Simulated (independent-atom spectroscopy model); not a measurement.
Simulated for a thin foil from relativistic binary-encounter-Bethe cross sections with tabulated yields, Coster-Kronig feeding and branching; no absorption or detector response. Only a fixed set of main lines is modelled (Kα, Kβ; from Sc Lℓ, Lη, Lα, Lβ1-4,6,15, Lγ1-3; from Gd Mα and Mβ, which are rough), and Siegbahn partners within 80 eV are merged at their weighted mean. Lines under 0.5 % are left out. Conditions: 100 keV beam, spectrum up to 40 keV.

Problem. Every element of the compound shows at least one peak. Which elements are present, and in what ratio?

| energy (keV) | relative intensity |
| --- | --- |
| 2.253 | 3.8 |
| 2.382 | 1.1 |
| 2.558 | 100.0 |
| 2.683 | 36.1 |
| 2.755 | 8.2 |
| 2.763 | 0.68 |
| 2.836 | 5.5 |
| 2.965 | 2.0 |
| 3.181 | 1.4 |
| 4.453 | 1.6 |
| 5.031 | 41.5 |
| 5.489 | 18.2 |
| 5.497 | 2.7 |
| 5.593 | 4.1 |
| 5.851 | 6.8 |
| 6.327 | 3.1 |
| 6.610 | 1.6 |
| 19.150 | 10.3 |
| 19.279 | 19.5 |
| 21.649 | 5.2 |
| 22.074 | 0.83 |
| 35.550 | 1.4 |
| 36.026 | 2.6 |

In this model the signal per atom, relative to the largest, is 1.00 for the peak at 2.558, 0.831 for the peak at 5.031.

Solution. PrRu₂. Assignments: 2.253 Ru Lℓ, 2.382 Ru Lη, 2.558 Ru Lα1,2, 2.683 Ru Lβ1, 2.755 Ru Lβ3,4, 2.763 Ru Lβ6, 2.836 Ru Lβ2,15, 2.965 Ru Lγ1, 3.181 Ru Lγ2,3, 4.453 Pr Lℓ, 5.031 Pr Lα1,2, 5.489 Pr Lβ1, 5.497 Pr Lβ4, 5.593 Pr Lβ3, 5.851 Pr Lβ2,15, 6.327 Pr Lγ1, 6.610 Pr Lγ2,3, 19.150 Ru Kα2, 19.279 Ru Kα1, 21.649 Ru Kβ1,3, 22.074 Ru Kβ2, 35.550 Pr Kα2, 36.026 Pr Kα1. Intensity over signal per atom gives Ru 100.0/1.00 ≈ 100, Pr 41.5/0.831 ≈ 50, in the ratio 2 : 1.
